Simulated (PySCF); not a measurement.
**C4H5FO (SMILES CC1=C(F)CO1): values from several kinds of calculation**

| quantity | value | level | conditions |
|---|---|---|---|
| dipole moment | 0.28 D | PBE/def2-TZVP, PySCF | [1] |
| dipole moment | 0.30 D | r2SCAN/def2-TZVP, PySCF | [1] |
| highest occupied level | -4.94 eV | PBE/def2-TZVP, PySCF | [1] |
| highest occupied level | -5.15 eV | r2SCAN/def2-TZVP, PySCF | [1] |
| mean static polarisability | 51.8 bohr³ | PBE/def2-TZVP, PySCF | [1] |
| mean static polarisability | 50.8 bohr³ | r2SCAN/def2-TZVP, PySCF | [1] |
| orbital gap | 4.73 eV | PBE/def2-TZVP, PySCF | [1] |
| orbital gap | 5.18 eV | r2SCAN/def2-TZVP, PySCF | [1] |

[1] gas phase, geometry r2SCAN-D4/def2-SVP.

Read each number with its level of theory.
